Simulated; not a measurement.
Al$_{4}$C$_{3}$ in space group R-3m (No. 166; Al on 6c, Al on 6c, C on 6c, C on 3a) at seven volumes, the unnamed program at the HSE06 level (PAW), shape and atoms relaxed at each. One row is withheld.

```tsv
V (Å³/atom)	P (GPa)
10.388	19.57
10.730	?
11.073	5.61
11.415	0.01
11.758	-4.84
12.100	-9.03
12.443	-12.65
```

Fit the shown pressures and predict the withheld one.

P = (3/2)B₀(x^(7/2) − x^(5/2))[1 + (3/4)(B′ − 4)(x − 1)] with x = (V₀/V)^(2/3). Least squares on the six rows gives V₀ = 11.416 Å³/atom, B₀ = 173 GPa, B′ = 3.82. At V = 10.730, x = 1.0422 and P = 12.07 GPa. The run itself gave 12.08 GPa.

The workflow started from a Materials Project entry (that database holds measured and hypothetical structures alike); the Crystallography Open Database files this formula in space group No. 166, but the cells were not matched. Its standing as an ambient phase is unchecked. The HSE06 relaxation kept the symmetry of its start; its stability against distortions is not shown here.

Potentials: the later of the program's two PAW sets.
